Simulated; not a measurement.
Ca4Sb2O:
```
Ca4Sb2O
1.0
   -2.31991     2.31991     8.06177
    2.31991    -2.31991     8.06177
    2.31991     2.31991    -8.06177
Ca Sb O
4 2 1
Direct
  0.66485   0.66485   0.00000
  0.33515   0.33515   0.00000
  0.00000   0.50000   0.50000
  0.50000   0.00000   0.50000
  0.86052   0.86052   0.00000
  0.13948   0.13948   0.00000
  0.50000   0.50000   0.00000
```

Relaxed with PBEsol. Special points in fractions of this cell's reciprocal vectors: Γ (0.000, 0.000, 0.000); X (0.000, 0.000, 0.500); P (0.250, 0.250, 0.250); N (0.000, 0.500, 0.000); M (0.500, 0.500, -0.500); S (0.271, 0.729, -0.271); S0 (-0.271, 0.271, 0.271); R (-0.041, 0.041, 0.500); G (0.500, 0.500, -0.041).

### Question
List the band energies nearest the valence-band maximum at these points for PBEsol (plane waves, PAW).

### Answer
In eV from the valence-band maximum; about four levels below and three above (degenerate sets whole), none deeper than 8.9 eV; points with the same levels are listed once.

| k | below | above |
|---|---|---|
| Γ | -0.88 -0.88 -0.03 0.00 0.00 | 1.26 1.43 1.61 |
| X | -1.88 -1.50 -1.48 -1.09 | 1.33 1.70 2.50 |
| P | -1.65 -1.65 -1.44 -1.14 | 1.51 1.51 2.49 |
| N | -1.65 -1.07 -0.94 -0.80 | 1.95 2.25 2.56 |
| M | -0.76 -0.76 -0.30 -0.30 | 0.81 1.33 1.76 |
| S | -1.75 -0.98 -0.93 -0.80 | 1.85 2.30 2.41 |
| R | -1.93 -1.49 -1.44 -1.09 | 1.35 1.75 2.54 |

Space group I4/mmm. The workflow started from a Materials Project entry (that database holds measured and hypothetical structures alike); the Crystallography Open Database files this formula in space group No. 139, but the cells were not matched. Whether it is the stable phase at ambient conditions was not checked. The cell was relaxed with PBEsol under the symmetry of its start; its stability against distortions is not shown here. Scalar-relativistic: spin–orbit coupling is off unless named, which matters more the heavier the elements.

Potentials: the later of the program's two PAW sets.
